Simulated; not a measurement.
Crystals of one structure type (wurtzite) and one family of elements, relaxed and computed with DFT-PBEsol with PAW potentials.

```json
[
 {"crystal": "BP", "gap (eV)": "0.83", "ε∞": "9.30"},
 {"crystal": "BAs", "gap (eV)": "1.02", "ε∞": "9.80"},
 {"crystal": "AlAs", "gap (eV)": "1.62", "ε∞": "9.65"},
 {"crystal": "AlP", "gap (eV)": "1.82", "ε∞": "?"},
 {"crystal": "GaN", "gap (eV)": "1.88", "ε∞": "5.90"},
 {"crystal": "BN", "gap (eV)": "4.96", "ε∞": "4.64"}
]
```

Problem. Fit a straight line to ln ε∞ against ln E_g and predict the withheld value.

Solution. Least squares on the 5 shown rows: ln ε∞ = -0.44 × ln E_g + (2.242), with a scatter of 14 %. For AlP this gives 7.23. The run itself gave 8.40, higher than the line by about as much as the scatter.

Not the usual ambient phase: BP, wurtzite; BAs, wurtzite; AlAs, wurtzite; AlP, wurtzite; BN, wurtzite. All cells were relaxed under the symmetry of their starts (and spin orders); stability against distortions was not tested throughout. Spin–orbit coupling is left out wherever it is not named.

Potentials: the later of the program's two PAW sets.
